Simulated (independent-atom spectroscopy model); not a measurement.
X-ray fluorescence of ZnCu₂SnSe₄

Material: ZnCu₂SnSe₄, density 5.676 g/cm³ (from a cell in the Crystallography Open Database). Calculated with the Sherman equation for a thick sample under monochromatic light: primary fluorescence only, ideal detector. Only a fixed set of main lines is modelled (Kα, Kβ; from Sc Lℓ, Lη, Lα, Lβ1-4,6,15, Lγ1-3; from Gd Mα and Mβ, which are rough), and Siegbahn partners within 80 eV are merged at their weighted mean. Lines under 1 keV or 0.3 % are left out.

Conditions: 17.479 keV photons, incidence 45°, take-off 45° from the surface.

```csv
energy (keV),assignment,relative intensity,depth (μm)
8.041,"Cu Kα1,2",20.0,7.8
8.631,"Zn Kα1,2",13.5,8.8
8.905,"Cu Kβ1,3",3.2,9.2
9.572,"Zn Kβ1,3",1.6,7.6
11.208,"Se Kα1,2",100.0,8.7
12.494,"Se Kβ1,3",17.7,10
12.652,Se Kβ2,0.99,10
```

The depth is the 1/e sampling depth of each line in this geometry.

No peak is listed for Sn: its lines are not excited, lie outside the range or fall under the cut.
